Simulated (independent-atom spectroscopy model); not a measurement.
X-ray reflectivity of AlN / La / MgO

Simulated: specular X-ray reflectivity by Parratt recursion with Névot-Croce roughness and Henke factors; no beam divergence or background; θ is the grazing angle of incidence, not 2θ. Photon energy 17479.3 eV; layers from the top.

```csv
layer,density (g/cm³),thickness (nm),roughness of its top (nm)
AlN,3.15,8.69,0.33
La,5.44,1.63,0.11
MgO,3.58,substrate,0.11
```

(θ (°), log₁₀ R): (0.090, 0.00), (0.130, -0.50), (0.170, -1.84), (0.210, -2.36), (0.250, -2.26), (0.290, -2.37), (0.330, -2.75), (0.370, -3.58), (0.410, -3.99), (0.450, -3.36), (0.490, -3.27), (0.530, -3.49), (0.570, -4.14), (0.610, -5.76), (0.650, -4.21), (0.690, -3.95), (0.730, -4.06), (0.770, -4.50), (0.810, -5.95), (0.850, -5.13), (0.890, -4.65), (0.930, -4.64), (0.970, -4.93), (1.010, -5.67), (1.050, -6.29), (1.090, -5.53), (1.130, -5.38), (1.170, -5.50), (1.210, -5.78), (1.250, -6.11), (1.290, -6.43), (1.330, -6.62), (1.370, -6.29), (1.410, -6.00), (1.450, -5.95), (1.490, -6.17), (1.530, -6.86), (1.570, -6.92), (1.610, -6.24), (1.650, -6.03), (1.690, -6.10), (1.730, -6.41), (1.770, -6.71), (1.810, -6.48), (1.850, -6.27), (1.890, -6.27), (1.930, -6.46), (1.970, -6.74), (2.010, -6.79), (2.050, -6.66)

The reflectivity stays below one half from 0.13° on. Away from its ends the grid shows 9 minima deeper than 0.02 in log₁₀ R, and log₁₀ R is -6.7 at 2.05°.
